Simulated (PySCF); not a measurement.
A molecule has these computed properties:

| Item | Value |
|---|---|
| dipole moment (r2SCAN/def2-TZVP, PySCF; gas phase, geometry B3LYP-D3(BJ)/def2-SVP) | 3.01 D |
| mean static polarisability (PBE/def2-TZVP, PySCF; gas phase, geometry B3LYP-D3(BJ)/def2-SVP) | 60.6 bohr³ |
| orbital gap (PBE/def2-TZVP, PySCF; gas phase, geometry B3LYP-D3(BJ)/def2-SVP) | 5.29 eV |
| highest occupied level (r2SCAN/def2-TZVP, PySCF; gas phase, geometry B3LYP-D3(BJ)/def2-SVP) | -7.53 eV |
| mean static polarisability (r2SCAN/def2-TZVP, PySCF; gas phase, geometry B3LYP-D3(BJ)/def2-SVP) | 58.6 bohr³ |
| orbital gap (r2SCAN/def2-TZVP, PySCF; gas phase, geometry B3LYP-D3(BJ)/def2-SVP) | 5.89 eV |
| dipole moment (PBE/def2-TZVP, PySCF; gas phase, geometry B3LYP-D3(BJ)/def2-SVP) | 2.93 D |
| highest occupied level (PBE/def2-TZVP, PySCF; gas phase, geometry B3LYP-D3(BJ)/def2-SVP) | -7.19 eV |

**Question.** Identify it.
A) CH5GaO2 (SMILES C[O][GaH][OH])
B) C4H6BFO (SMILES FB1CC=CCO1)
C) CH8GaP (SMILES P.[CH3][GaH2])
D) CH3BrFGa (SMILES [CH3][Ga]([F])[Br])

**Answer.** D, CH3BrFGa (SMILES [CH3][Ga]([F])[Br]). The others differ: C4H6BFO (SMILES FB1CC=CCO1) has dipole moment 2.44 D (PBE/def2-TZVP, PySCF) and highest occupied level -6.19 eV (PBE/def2-TZVP, PySCF); CH8GaP (SMILES P.[CH3][GaH2]) has mean static polarisability 76.6 bohr³ (PBE/def2-TZVP, PySCF; gas phase, geometry r2SCAN-D4/def2-SVP) and dipole moment 3.54 D (PBE/def2-TZVP, PySCF; gas phase, geometry r2SCAN-D4/def2-SVP); CH5GaO2 (SMILES C[O][GaH][OH]) has highest occupied level -6.23 eV (PBE/def2-TZVP, PySCF; gas phase, geometry PBE-D3(BJ)/def2-SVP) and highest occupied level -6.53 eV (r2SCAN/def2-TZVP, PySCF; gas phase, geometry PBE-D3(BJ)/def2-SVP).
